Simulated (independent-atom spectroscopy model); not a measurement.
Na₂PSe₃: core-loss edges

Material: Na₂PSe₃, density 3.313 g/cm³ (from a DFT-relaxed cell). Simulated for a thin specimen: atoms × partial cross section (first Born approximation, Dirac-Hartree-Slater continuum), single scattering, no white lines or giant resonances. The tabulated P 2p energy lies about 5 eV above that of elemental phosphorus, near the values of phosphates. Listed are K, p, d and f edges from 35 to 3200 eV; where a pair is split by more than 0.35 of the window only the lower edge is given, and overlap of windows is ignored.

Conditions: 300 keV beam, collection semi-angle 50 mrad, window 100 eV.

```tsv
edge (eV)	assignment	relative intensity	cross section (b)
55	Se M4,5	100.0	129000
135	P L2,3	15.4	59600
161	Se M2,3	8.2	10600
1071	Na K	0.23	446
1434	Se L3	0.39	501
2146	P K	0.024	93.8
```

Q: How do the shares of the listed intensity compare with the atomic fractions?

A: Se: 87.4 % of the intensity, 50.0 % of the atoms; P: 12.4 % of the intensity, 16.7 % of the atoms; Na: 0.2 % of the intensity, 33.3 % of the atoms. Partial cross sections fall steeply with edge energy.
